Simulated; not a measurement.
Here is the system:

YNi2:
```
CELL_PARAMETERS angstrom
      0.00000     3.59333     3.59333
      3.59333     0.00000     3.59333
      3.59333     3.59333     0.00000
ATOMIC_POSITIONS crystal
  Ni 0.12500 0.12500 0.12500
  Ni 0.62500 0.12500 0.12500
  Ni 0.12500 0.12500 0.62500
  Ni 0.12500 0.62500 0.12500
  Y  0.50000 0.50000 0.50000
  Y  0.75000 0.75000 0.75000
```

This is the PBE-relaxed structure.

Question: All from plane-wave PAW PBE, unless another level is named. Predict the formation energy from the elements (no fitted shifts).

Answer: -0.43 eV/atom.

Question: Next, the density of states at the Fermi level?

Answer: 0.37 states/eV per atom (mean over ±0.08 eV).

Space group Fd-3m (cubic Laves (MgCu2 type)). The workflow started from an entry of the Crystallography Open Database (COD). Its standing as an ambient phase is unchecked. The cell was relaxed with PBE under the symmetry of its start; whether a distortion lowers the energy is not shown. The workflow began spin-polarised and lost its moments. The references are the lowest solids computed at this level, not always the standard phases. Spin–orbit coupling is left out wherever it is not named.

Potentials: the later of the program's two PAW sets.
